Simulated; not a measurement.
## Alloying Al with Ga

Level of theory: DFT PBE+D3(BJ), scalar-relativistic, plane waves, PAW. Settings: 420 eV cutoff, 8×12×12 k-mesh, Gaussian smearing of 0.10 eV, no spin polarisation.

Starting point, cell and atoms relaxed:

```xyz
6
Lattice="0.0000 0.0000 4.6698 4.2076 2.4293 0.0000 -4.2076 2.4293 0.0000" Properties=species:S:1:pos:R:3 pbc="T T T"
Al   -2.8051    3.2390    3.5023
Al    0.0000    3.2390    3.5023
Al   -1.4025    0.8098    3.5023
Al    0.0000    1.6195    1.1674
Al   -1.4025    4.0488    1.1674
Al   -2.8051    1.6195    1.1674
```

Ga takes some of the 6 Al sites (atoms counted from 1 in the order above); cell and atoms are relaxed within the symmetry of each ordered start. The mixing energy is per mixed site over the two end members in this structure and cell, which needn't be the stable phases, so a gain doesn't show that the mixture is stable. These are small ordered cells, not random alloys.

End members: Al at 15.91 Å³/atom and Ga at 18.07 Å³/atom.

Task: Do Al and Ga mix with a gain or a cost in energy here?

Result: With a cost in all cells computed: 24.1 meV/site at x = 0.333 (sites 3 6), 18.9 meV/site at x = 0.500 (sites 1 2 3), 27.6 meV/site at x = 0.500 (sites 1 2 6), 24.2 meV/site at x = 0.667 (sites 1 3 4 6), 15.8 meV/site at x = 0.833 (sites 1 2 3 4 6).

Task: How well does Vegard's rule hold for the volume?

Result: The excess over the straight line is -0.93 % at x = 0.333, -1.40 % at x = 0.500, -1.06 % at x = 0.500, -0.77 % at x = 0.667, -0.50 % at x = 0.833.

Cost: 7 runs of about 11 core-minutes in all, on Intel Xeon 6975P-C (Granite Rapids) (shared hosts).